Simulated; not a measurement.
LaH₃O₃ in space group P6_3/m (No. 176; La on 2d, H on 6h, O on 6h) at seven volumes, LDA (plane waves, PAW), shape and atoms relaxed at each. One row is withheld.

```csv
V (Å³/atom),P (GPa),gap on the k-mesh (eV)
8.614,8.07,4.02
8.898,4.97,3.91
9.182,2.30,3.81
9.466,-0.01,3.71
9.750,?,?
10.034,-3.64,3.53
10.318,-5.04,3.45
```

Problem. Fit the shown pressures and predict the withheld one.

Solution. P = (3/2)B₀(x^(7/2) − x^(5/2))[1 + (3/4)(B′ − 4)(x − 1)] with x = (V₀/V)^(2/3). Least squares on the six rows gives V₀ = 9.467 Å³/atom, B₀ = 70.3 GPa, B′ = 4.18. At V = 9.750, x = 0.9806 and P = -1.95 GPa. The run itself gave -1.96 GPa.

Problem. Do the same for the gap.

Solution. A parabola in y = ln(V/V₀) gives E_g = 3.71 + (-3.2)y + (1)y² eV; at y = 0.0295 that is 3.62 eV. The run gave 3.61 eV.

The first step of the workflow began from a Materials Project structure, measured or hypothetical; the Crystallography Open Database copy checked does not list it. Its standing as an ambient phase is unchecked. Symmetry was held in the LDA relaxation. At this level the phase is dynamically unstable (imaginary phonons). Spin–orbit coupling is left out wherever it is not named.

Potentials: the later of the program's two PAW sets.
